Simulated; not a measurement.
Mg2H6Os:
```cif
data_H6Mg2Os
_chemical_formula_sum 'Mg2 H6 Os1'
_space_group_name_H-M_alt 'P 1'
_space_group_IT_number 1
_cell_length_a 4.67994
_cell_length_b 4.67994
_cell_length_c 4.67994
_cell_angle_alpha 60.000
_cell_angle_beta 60.000
_cell_angle_gamma 60.000
loop_
_space_group_symop_operation_xyz
  'x, y, z'
loop_
_atom_site_label
_atom_site_type_symbol
_atom_site_fract_x
_atom_site_fract_y
_atom_site_fract_z
_atom_site_occupancy
Mg1 Mg 0.75000 0.75000 0.75000 1
Mg2 Mg 0.25000 0.25000 0.25000 1
H1 H 0.74436 0.74436 0.25564 1
H2 H 0.25564 0.25564 0.74436 1
H3 H 0.25564 0.74436 0.74436 1
H4 H 0.74436 0.25564 0.25564 1
H5 H 0.74436 0.25564 0.74436 1
H6 H 0.25564 0.74436 0.25564 1
Os1 Os 0.00000 0.00000 0.00000 1
```

Relaxed with PBEsol.

Problem. Decompose the optical modes at the zone centre into irreducible representations, and say which are infrared and Raman allowed.

Solution. Point group m-3m: Γ_opt = A1g + Eg + T1g + 3T1u + 2T2g + T2u. Infrared: T1u. Raman: A1g, Eg, T2g.

Problem. Assign frequencies (DFPT, plane-wave PAW PBEsol; without the LO–TO term).

Solution. T1u 179, T2g 216, T1g 225, T2u 744, T2g 785, T1u 820, T1u 1842, Eg 2038, A1g 2086 cm⁻¹.

Space group Fm-3m. The first step of the workflow began from a Materials Project structure, measured or hypothetical; the Crystallography Open Database copy checked does not list it. Its standing as an ambient phase is unchecked. The PBEsol relaxation kept the symmetry of its start; phonons on a q-mesh show no instability. The run is not spin-polarised. Spin–orbit coupling is left out wherever it is not named.

Potentials: the later of the program's two PAW sets.
